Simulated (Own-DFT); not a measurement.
# Energy and forces against displacement in twinned zincblende GaAs, 48 atoms (As24Ga24)

These are calculations, not measurements. The program, named Own-DFT, is a retired in-house plane-wave density functional code that no person has reviewed. Each row is one single-point run on a periodic cell that was not relaxed, without spin or spin-orbit coupling.

Settings of every run: PBE; PseudoDojo norm-conserving scalar-relativistic files; cutoff 42 hartree; 4 x 4 x 2 k mesh centred on Gamma; Fermi-Dirac smearing of 0.1 eV.

Known limits: forces on such cells moved up to 12 meV/angstrom on a denser k mesh; stress not checked against mesh or cutoff.

Cell vectors in Å: (5.653, -5.653, 0.000); (0.000, 5.653, -5.653); (11.307, 11.307, 11.307). In each run every atom was moved at random and independently from its ideal site; u is the rms move along one axis. E is the free energy for each atom above the fitted value at u = 0, and F the rms of the force components.

| run | u (Å) | E (meV/atom) | F (eV/Å) | largest force (eV/Å) | P (GPa) |
|---|---|---|---|---|---|
| 1 | 0.0282 | 13.2 | 0.390 | 1.23 | 3.60 |
| 2 | 0.0299 | 13.8 | 0.400 | 1.17 | 3.60 |
| 3 | 0.0309 | 13.7 | 0.398 | 1.44 | 3.58 |
| 4 | 0.0543 | 52.2 | 0.856 | 3.55 | 4.12 |
| 5 | 0.0571 | 49.1 | 0.751 | 2.82 | 4.12 |
| 6 | 0.0590 | ? | ? | ? | ? |
| 7 | 0.0988 | 162.1 | 1.540 | 6.74 | 5.66 |
| 8 | 0.1006 | 143.0 | 1.264 | 4.73 | 5.20 |
| 9 | 0.1116 | 215.4 | 1.820 | 9.80 | 6.38 |

## Worked fit

For small independent moves the energy grows as E = (3/2) K u², with K the mean stiffness felt by one atom. The runs with u up to 0.11 Å give K = 10.5 ± 0.5 eV/Å², with residuals divided by u² + 0.0006 Å², since the noise grows with the moves. The scatter is 3.6 meV/atom at u = 0.05 Å. The forces follow F = G u with G = 13.9 eV/Å²; no force at u = 0 is resolved. G exceeds K because the moves of its neighbours add to the force on an atom, and stiffness differs between atoms. The pressure follows P = 3.44 + 200 u² GPa: at fixed volume, shortened bonds push harder than stretched ones pull.

## Withheld run

Question: what energy and rms force should run 6 give?

The fit gives 55 ± 6 meV/atom and about 0.82 eV/Å. The calculation gave 43.5 meV/atom and 0.643 eV/Å. This run lies off the fit, by chance or by something that the fit leaves out.
